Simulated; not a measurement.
SnS2:
```xyz
3
Lattice="3.6736 0.0000 0.0000 -1.8368 3.1814 0.0000 0.0000 0.0000 6.2727" Properties=species:S:1:pos:R:3 pbc="T T T"
Sn     0.0000     0.0000     0.0000
S      0.0000     2.1209     1.4619
S      1.8368     1.0605     4.8108
```

Relaxed with r²SCAN. Special points in fractions of this cell's reciprocal vectors: Γ (0.000, 0.000, 0.000); M (0.500, 0.000, 0.000); K (0.333, 0.333, 0.000); A (0.000, 0.000, 0.500); L (0.500, 0.000, 0.500); H (0.333, 0.333, 0.500).

Task: List the band energies nearest the valence-band maximum at these points for the unnamed program at the r²SCAN level (PAW).

Result: In eV from the valence-band maximum; about four levels below and three above (degenerate sets whole), none deeper than 8.9 eV; points with the same levels are listed once.

```csv
k,below,above
Γ,-0.54 -0.54 -0.19 -0.19 -0.11,2.52 4.30 5.93 5.93
M,-2.41 -2.32 -0.62 -0.21,2.03 5.17 6.76
K,-3.51 -3.51 -3.14 -0.94 -0.94,2.77 7.51 7.51
A,-0.58 -0.58 -0.13 -0.13,3.37 4.34 5.80 5.80
L,-2.34 -1.76 -0.50 -0.37,1.92 5.36 6.34
H,-3.78 -3.78 -3.32 -0.35 -0.35,3.39 6.25 6.25
```

Space group P-3m1 (CdI2 type). Symmetry was held in the r²SCAN relaxation. A crystal of weakly bound layers computed without a dispersion correction: the cell and the soft elastic constants depend strongly on that. Spin–orbit coupling is left out wherever it is not named.

Potentials: the later of the program's two PAW sets.
